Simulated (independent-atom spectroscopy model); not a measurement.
Calculated thin-foil intensities (RBEB ionisation, xraylib yields and rates) for an ideal detector. Only a fixed set of main lines is modelled (Kα, Kβ; from Sc Lℓ, Lη, Lα, Lβ1-4,6,15, Lγ1-3; from Gd Mα and Mβ, which are rough), and Siegbahn partners within 80 eV are merged at their weighted mean. Lines under 0.5 % are left out. Conditions: 100 keV beam, spectrum up to 20 keV.

**Question.** Every element of the compound shows at least one peak. Which elements are present, and in what ratio?

```tsv
energy (keV)	relative intensity
0.525	100.0
1.120	2.2
1.155	0.82
1.282	46.7
1.317	19.7
1.384	2.7
4.993	1.7
5.633	40.8
6.196	2.7
6.206	17.9
6.317	3.9
6.587	6.8
7.183	3.1
7.482	1.6
10.532	32.2
11.724	4.7
```

In this model the signal per atom, relative to the largest, is 0.535 for the peak at 0.525, 1.00 for the peak at 1.282, 0.873 for the peak at 5.633.

**Answer.** SmAsO₄. Assignments: 0.525 O Kα1,2, 1.120 As Lℓ, 1.155 As Lη, 1.282 As Lα1,2, 1.317 As Lβ1, 1.384 As Lβ3,4, 4.993 Sm Lℓ, 5.633 Sm Lα1,2, 6.196 Sm Lβ4, 6.206 Sm Lβ1, 6.317 Sm Lβ3, 6.587 Sm Lβ2,15, 7.183 Sm Lγ1, 7.482 Sm Lγ2,3, 10.532 As Kα1,2, 11.724 As Kβ1,3. Intensity over signal per atom gives O 100.0/0.535 ≈ 190, As 46.7/1.00 ≈ 47, Sm 40.8/0.873 ≈ 47, in the ratio 4 : 1 : 1.
